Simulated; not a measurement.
LaP$_{2}$Pd$_{2}$:
```xyz
5
Lattice="-2.1063 2.1063 4.9703 2.1063 -2.1063 4.9703 2.1063 2.1063 -4.9703" Properties=species:S:1:pos:R:3 pbc="T T T"
La     0.0000     0.0000     0.0000
P      0.0000     0.0000     3.8428
P      0.0000     0.0000     6.0978
Pd     0.0000     2.1063     2.4852
Pd     2.1063     0.0000     2.4852
```

Relaxed with r²SCAN. Special points in fractions of this cell's reciprocal vectors: Γ (0.000, 0.000, 0.000); X (0.000, 0.000, 0.500); P (0.250, 0.250, 0.250); N (0.000, 0.500, 0.000); M (0.500, 0.500, -0.500); S (0.295, 0.705, -0.295); S0 (-0.295, 0.295, 0.295); R (-0.090, 0.090, 0.500); G (0.500, 0.500, -0.090).

Problem. List the band energies nearest the Fermi level at these points for r²SCAN in a plane-wave PAW code.

Solution. In eV from the Fermi level; about four levels below and three above (degenerate sets whole), none deeper than 8.9 eV; points with the same levels are listed once.

| k | below | above |
|---|---|---|
| Γ | -1.41 -0.94 -0.64 -0.64 | 2.16 2.40 2.52 |
| X | -2.36 -2.28 -1.20 -0.86 | 1.19 2.00 2.34 |
| P | -2.37 -2.37 -0.99 -0.99 | 0.87 2.21 2.21 |
| N | -3.35 -2.48 -1.66 -0.04 | 0.80 0.88 2.17 |
| M | -1.81 -1.81 -1.41 -1.38 | 0.51 1.34 2.00 |
| S | -3.18 -1.52 -1.31 -0.91 | 1.00 1.84 1.87 |
| R | -2.18 -1.80 -1.19 -0.86 | 1.33 2.00 2.31 |

Space group I4/mmm. The first step of the workflow began from a Materials Project structure, measured or hypothetical; the Crystallography Open Database copy checked does not list it. Whether it is the stable phase at ambient conditions was not checked. The cell was relaxed with r²SCAN under the symmetry of its start; its stability against distortions is not shown here. No spin polarisation was allowed. Scalar-relativistic: spin–orbit coupling is off unless named, which matters more the heavier the elements.

Potentials: the later of the program's two PAW sets.
